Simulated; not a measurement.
Relaxed-ion elastic tensor of K2Sn2O3 in space group I2_13 (No. 199; K on 8a, Sn on 8a, O on 12b) in GPa (Voigt order), plane-wave PAW r²SCAN; density 4.13 g/cm³, 20.87 Å³ per atom.

```tsv
	1	2	3	4	5	6
1	48.7	15.5	15.5	0.0	0.0	0.0
2	15.5	48.7	15.5	0.0	0.0	0.0
3	15.5	15.5	48.7	0.0	0.0	0.0
4	0.0	0.0	0.0	20.8	0.0	0.0
5	0.0	0.0	0.0	0.0	20.8	0.0
6	0.0	0.0	0.0	0.0	0.0	20.8
```

Q: Is the crystal mechanically stable?

A: Yes: the smallest eigenvalue of C is 20.8 GPa.

Q: Work out the Voigt, Reuss and Hill averages.

A: K_V = 26.6, K_R = 26.6, K_H = 26.6; G_V = 19.1, G_R = 18.9, G_H = 19.0 GPa.

Q: Give Young's modulus, Poisson's ratio, Pugh's ratio and the universal anisotropy index.

A: E = 9KG/(3K + G) = 46.1 GPa; ν = 0.21; K/G = 1.40 (brittle by the Pugh limit of 1.75); A_U = 5G_V/G_R + K_V/K_R − 6 = 0.06.

Q: Estimate the sound speeds and the Debye temperature.

A: v_l = √((K + 4G/3)/ρ) = 3540 m/s, v_t = √(G/ρ) = 2150 m/s, mean 2370 m/s; Θ = (h/k)(3n/4πV)^(1/3) v_m = 256 K.

Q: Give the Zener ratio and Young's modulus along [100], [110] and [111].

A: A = 2C44/(C11 − C12) = 1.25; 1/E = S11 − 2(S11 − S12 − S44/2)Γ with Γ = 0, 1/4, 1/3 gives 41.3, 47.2, 49.5 GPa.

Q: Solve the Christoffel equation for the three sound speeds along [100], [110], [111].

A: Eigenvalues of C_ijkl n_j n_l equal ρv² (piezoelectric stiffening left out). In km/s, slowest first: [100] 2.24, 2.24, 3.43; [110] 2.01, 2.24, 3.58; [111] 2.09, 2.09, 3.63.

The workflow started from a Materials Project entry (that database holds measured and hypothetical structures alike); the Crystallography Open Database copy checked does not list it. COD files the formula under space group No. 166. Its standing as an ambient phase is unchecked. The cell was relaxed with r²SCAN under the symmetry of its start; its stability against distortions is not shown here. Scalar-relativistic: spin–orbit coupling is off unless named, which matters more the heavier the elements.

Potentials: the earlier of the program's two PAW sets.
